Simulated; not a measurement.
Consider the following.

TiOs:
```xyz
2
Lattice="3.0943 0.0000 0.0000 0.0000 3.0943 0.0000 0.0000 0.0000 3.0943" Properties=species:S:1:pos:R:3 pbc="T T T"
Ti     1.5471     1.5471     1.5471
Os     0.0000     0.0000     0.0000
```

This is the PBE-relaxed structure.

All from plane-wave PAW PBE, unless another level is named. Estimate the density of states at the Fermi level.

0.19 states/eV per atom (mean over ±0.08 eV).

Predict the formation energy from the elements (no fitted shifts).

-0.70 eV/atom.

Space group Pm-3m (CsCl type). The first step of the workflow began from a Materials Project structure, measured or hypothetical; the Crystallography Open Database files this formula in space group No. 221, but the cells were not matched. Its standing as an ambient phase is unchecked. The cell was relaxed with PBE under the symmetry of its start; whether a distortion lowers the energy is not shown. The run is not spin-polarised. The references are the lowest solids computed at this level, not always the standard phases. Spin–orbit coupling is left out wherever it is not named.

Potentials: the later of the program's two PAW sets.
